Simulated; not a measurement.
CeO₂ (fluorite, space group No. 225), PBEsol in a plane-wave PAW code: ε∞ = 7.77, cell volume 39.32 Å³. Infrared-active transverse modes:

```json
[
 {"ω_TO (cm⁻¹)": "276.9", "oscillator strength S_xx (e²/amu)": "1.277"}
]
```

Problem. Compute the static dielectric constant.

Solution. Each mode adds (4.921e7/V) S/ω²: 20.84. So ε0 = 28.6.

Problem. What LO frequency does the Lyddane–Sachs–Teller relation give?

Solution. ω_LO = ω_TO √(ε0/ε∞) = 531 cm⁻¹.

Space group Fm-3m (fluorite). The cell was relaxed with PBEsol under the symmetry of its start; phonons on a q-mesh show no instability. No spin polarisation was allowed. The 4f shell is in the valence. No Hubbard U is applied. Spin–orbit coupling is left out wherever it is not named.

Potentials: the later of the program's two PAW sets.
